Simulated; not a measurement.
The runs began from a structure in Materials Project; this end point is another, hypothetical cell with linear C4 chains. It is not the known tetragonal CaC2, which has the same space group but holds C2 dumbbells.

The end point of a relaxation of CaC2. Space group I4/mmm (No. 139). These are r2SCAN (plane waves to 500 eV, PAW, scalar-relativistic) values and carry that method's errors.

```cif
data_C8Ca4
_chemical_formula_sum 'Ca4 C8'
_space_group_name_H-M_alt 'I4/mmm'
_space_group_IT_number 139
_space_group_name_Hall '-I 4 2'
_cell_length_a 3.65682
_cell_length_b 3.65682
_cell_length_c 12.90168
_cell_angle_alpha 90.000
_cell_angle_beta 90.000
_cell_angle_gamma 90.000
loop_
_atom_site_label
_atom_site_type_symbol
_atom_site_symmetry_multiplicity
_atom_site_Wyckoff_symbol
_atom_site_fract_x
_atom_site_fract_y
_atom_site_fract_z
_atom_site_occupancy
Ca1 Ca 4 e 0.00000 0.00000 0.34585 1
C1 C 4 e 0.00000 0.00000 0.05184 1
C2 C 4 e 0.00000 0.00000 0.15388 1
```
(The calculation used a cell of 6 atoms; values per cell refer to that cell.)

For CaC2, the volume per atom is 14.38 Å³. The band gap comes out as zero (metallic) and the density of states at the Fermi level is about 0.28 states/eV/atom (0.05 eV Fermi–Dirac broadening, 13×13×7 k-mesh). The shortest distances comes out as C–C 1.31 Å; C–Ca 2.48 Å; Ca–Ca 3.58 Å and the k-mesh is 13×13×7.

The calculation was run without spin polarisation, so it does not tell whether this metallic cell would be magnetic.

It was reached from a copy of a C2/c (No. 15) cell with one Ca and one C atom swapped, against which it lies +0.07 eV/atom.
